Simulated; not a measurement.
An input:

Input:
```yaml
crystal:
  lattice:
    - [6.7206891351, 0.0, 0.0]
    - [0.0, 6.7798853793, 0.0]
    - [-2.5777055204, 0.0, 8.3343139225]
  atoms:
    - { symbol: K, position: [0.7318536601, 0.4866766138, 0.9345891703] }
    - { symbol: K, position: [0.2681463399, 0.9866766138, 0.0654108297] }
    - { symbol: La, position: [0.2317988152, 0.0036318914, 0.5542959965] }
    - { symbol: La, position: [0.7682011848, 0.5036318914, 0.4457040035] }
    - { symbol: Ge, position: [0.2202013857, 0.4735825793, 0.3159205403] }
    - { symbol: Ge, position: [0.7797986143, 0.9735825793, 0.6840794597] }
    - { symbol: S, position: [0.0153845842, 0.7348349471, 0.7305161852] }
    - { symbol: S, position: [0.9846154158, 0.2348349471, 0.2694838148] }
    - { symbol: S, position: [0.4172157859, 0.4713706028, 0.1566525384] }
    - { symbol: S, position: [0.5827842141, 0.9713706028, 0.8433474616] }
    - { symbol: S, position: [0.9775380513, 0.2405827093, 0.7151269824] }
    - { symbol: S, position: [0.0224619487, 0.7405827093, 0.2848730176] }
    - { symbol: S, position: [0.4116929858, 0.4284806563, 0.5692864533] }
    - { symbol: S, position: [0.5883070142, 0.9284806563, 0.4307135467] }
kpoints:
  mp_grid: { grid: [5, 4, 4] }
  band_path:
    path:
      - [[0.0, 0.0, 0.0], [0.0, 0.5, 0.0], [0.0, 0.5, 0.5], [0.0, 0.0, 0.5], [0.0, 0.0, 0.0], [-0.5, 0.0, 0.5], [-0.5, 0.5, 0.5], [0.0, 0.5, 0.0], [-0.5, 0.5, 0.0], [-0.5, 0.0, 0.0], [0.0, 0.0, 0.0]]  # Γ-Z-D-B-Γ-A-E-Z-C_2-Y_2-Γ
      - [VBM, CBM]
    npoints: 6
hamiltonian:
  xc: r2scan
  pseudopotentials: { kind: paw }
scf:
  n_extra_bands: 28
  convergence: { dr2_threshold: 0.0000000001 }
  occupations: { method: fixed }
checkpoint: { write: static.run }
output:
  forces: true
  stress: true
  eigenvalues: true
  cutoff_correction: 700 eV
  dos:
    e_range: [-15.0, 12.0]
    de: 0.05
    nscf_kmesh: { grid: [7, 6, 5] }
    projected: { site_lists: { cell: [Ge, K, La, S] } }
```

### Question
How many symmetry operations and irreducible k-points will the run report?

### Answer
2 operations, 33 of 80 k-points.

### Question
With a cutoff of 500 eV, how many plane waves at Γ?

### Answer
9631.

It took around 30 core-minutes (rough) on shared server cores.

Space group P2_1. The workflow started from a Materials Project entry (that database holds measured and hypothetical structures alike); the Crystallography Open Database copy checked does not list it. Whether it is the stable phase at ambient conditions was not checked. The cell was relaxed with r²SCAN under the symmetry of its start; whether a distortion lowers the energy is not shown. Spin–orbit coupling is left out wherever it is not named.

Potentials: the later of the program's two PAW sets.

The program is a plane-wave DFT code.
